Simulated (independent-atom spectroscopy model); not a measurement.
Photoelectron survey of Fe₂As

Material: Fe₂As, density 7.888 g/cm³ (from a cell in the Crystallography Open Database). Simulated without chemical shifts from Dirac-Slater cross sections, dipole angular factors and TPP-2M paths; analyser transmission is flat. The TPP-2M gap parameter is set to 0, which shortens the paths if the solid is an insulator. Listed are full shells bound by more than 14 eV, with kinetic energy above 150 eV and area above 1 % of the strongest (a doublet is listed only if both partners pass the cuts on binding and kinetic energy, and then whole if its stronger partner passes 1 %); Auger lines and the 2s levels of N, O and F are left out, and shallow levels are bands in real solids.

Conditions: photon energy 1486.7 eV, 60° between source and analyser.

Peaks as binding energy (eV) (assignment, relative intensity): 41.7 (As 3d, 13.3), 52.7 (Fe 3p, 24.8), 91.3 (Fe 3s, 11.3), 141.2 (As 3p3/2, 19.3), 146.2 (As 3p1/2, 10.0), 204.7 (As 3s, 9.5), 706.8 (Fe 2p3/2, 100.0), 719.9 (Fe 2p1/2, 51.1), 844.6 (Fe 2s, 39.3).

Question: How do the shares of the listed intensity compare with the atomic fractions?

Answer: Fe: 81.3 % of the intensity, 66.7 % of the atoms; As: 18.7 % of the intensity, 33.3 % of the atoms. Subshell cross sections and mean free paths differ from peak to peak.
